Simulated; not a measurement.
Starting cell, SiSe2 (SiS2 type, space group Ibam):

```
SiSe2
1.0
   -3.14954     4.65342     2.92796
    3.14954    -4.65342     2.92796
    3.14954     4.65342    -2.92796
Se Si
4 2
Direct
  0.87181   0.79473   0.66653
  0.37181   0.70527   0.07708
  0.62819   0.29473   0.92292
  0.12819   0.20527   0.33347
  0.75000   0.75000   0.00000
  0.25000   0.25000   0.00000
```

Scan: atom 6 (Si, nearest neighbour Se at 2.289 Å; its periodic images, 5.9 Å or more away, move with it) is displaced along Cartesian [111], direction (0.577, 0.577, 0.577) in Cartesian axes, by s. The other atoms stay.

Level of theory: PBEsol (plane waves to 420 eV, PAW, scalar-relativistic). k mesh 6×6×6 (Γ-centred), Fermi-Dirac smearing 0.05 eV. Energies are smeared free energies. SiSe2 was relaxed with its symmetry unable to fall. The PAW data are the program's earlier set. ΔE is measured from the undisplaced structure.

| s (Å) | ΔE (meV/cell) |
|---|---|
| -0.460 | 2675 |
| -0.368 | 1512 |
| -0.276 | 757 |
| -0.184 | 302 |
| -0.092 | 68 |
| 0.000 | 0 |
| 0.092 | 56 |
| 0.184 | withheld |
| 0.276 | 412 |
| 0.368 | 661 |
| 0.460 | 929 |

### Question
Fit a polynomial form (powers 2, 3, 4) to the given rows and predict ΔE at s = 0.184.

### Answer
Least squares on the 10 given rows: ΔE = (7166)·s² + (-8855)·s³ + (6377)·s⁴, in meV/cell with s in Å; root-mean-square residual 10.7 meV/cell. At 0.184 the fit gives 195 meV/cell; the calculation gives 202 meV/cell, so the interpolation is off by -7 (-3.5 %). The quadratic term alone would give 243 meV/cell.

(For displaced atoms, the force is minus the slope of the energy, and its curvature is a force constant, which sets phonon frequencies.)
